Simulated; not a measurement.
Phonons of a relaxed structure of Nb by density-functional perturbation theory (low response-accuracy setting, no LO–TO term) at Γ and zone-boundary points with q components 0 or ½ of the primitive reciprocal vectors. These are PBEsol (plane waves to 420 eV, PAW, scalar-relativistic) values and carry that method's errors. Γ-centred k-mesh 20×20×20, Fermi–Dirac smearing 0.05 eV. The values are rounded to 5 cm⁻¹; in metals and narrow-gap cells they move by 10 % and more with mesh and smearing.

```yaml
crystal:
  lattice:
    - [-1.63561, 1.63561, 1.63561]
    - [1.63561, -1.63561, 1.63561]
    - [1.63561, 1.63561, -1.63561]
  atoms:
    - { symbol: Nb, position: [0.00000, 0.00000, 0.00000] }
```

Space group Im-3m (No. 229), bcc (W type).

```tsv
q	wavenumbers (cm⁻¹; i marks imaginary)
Γ	0 (×3)
N (½, 0, 0)	140, 170, 185
H (½, ½, ½)	220 (×3)
```

What do these wavenumbers say about the structure?

No instability shows at these points (nothing beyond 15i cm⁻¹, the threshold used here). Other wavevectors were not sampled, so this does not prove stability.

No spin polarisation in the result.
